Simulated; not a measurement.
NbP (I4_1md), relaxed with LDA (plane waves, PAW): a = 3.3036 Å, b = 3.3036 Å, c = 11.2293 Å, α = 90.00°, β = 90.00°, γ = 90.00°.

```
Quantity              Result
--------------------  ------
ΔH_f (eV/atom)         -1.12
B₀ by P(V) fit (GPa)     208
```

Task: The same phase is relaxed and computed with PBE in the same code. What are the cell and these values now?

Result: a = b = 3.347 Å, c = 11.427 Å, α = β = γ = 90.00°.

* **ΔH_f (eV/atom)**: -1.04
* **B₀ by P(V) fit (GPa)**: 186

All cells were relaxed under the symmetry of their starts (and spin orders); stability against distortions was not tested throughout. Named crystals with no word on spin ran without spin polarisation. Spin–orbit coupling is left out wherever it is not named.

Potentials: the earlier of the program's two PAW sets. The files were generated under PBE; for other functionals the program regenerates the frozen cores, and for LDA and PBEsol the local potential too.

The program is a plane-wave DFT code.

Formation energies count from the lowest solids of the elements computed at the same level, not from gases.
